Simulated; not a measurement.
A starting guess for CaF2:

```xyz
3
Lattice="0.0000 2.7316 2.7316 2.7316 0.0000 2.7316 2.7316 2.7316 0.0000" Properties=species:S:1:pos:R:3 pbc="T T T"
Ca     0.0000     0.0000     0.0000
F      1.3658     1.3658     1.3658
F      4.0974     4.0974     4.0974
```

**Question.** What pressure does the unnamed program at the r²SCAN level (PAW) find here?

**Answer.** -1.1 GPa.

**Question.** Cell and atoms are relaxed under the start's symmetry. What changes?

**Answer.** The volume shrinks by 1.3 % and the energy changes by -1 meV/atom; space group Fm-3m. Structure at the end of this first relaxation, on an 8×8×8 k-mesh:
```xyz
3
Lattice="0.0000 2.7194 2.7194 2.7194 0.0000 2.7194 2.7194 2.7194 0.0000" Properties=species:S:1:pos:R:3 pbc="T T T"
Ca     0.0000     0.0000     0.0000
F      1.3597     1.3597     1.3597
F      4.0792     4.0792     4.0792
```

The r²SCAN relaxation kept the symmetry of its start.

Potentials: the later of the program's two PAW sets.
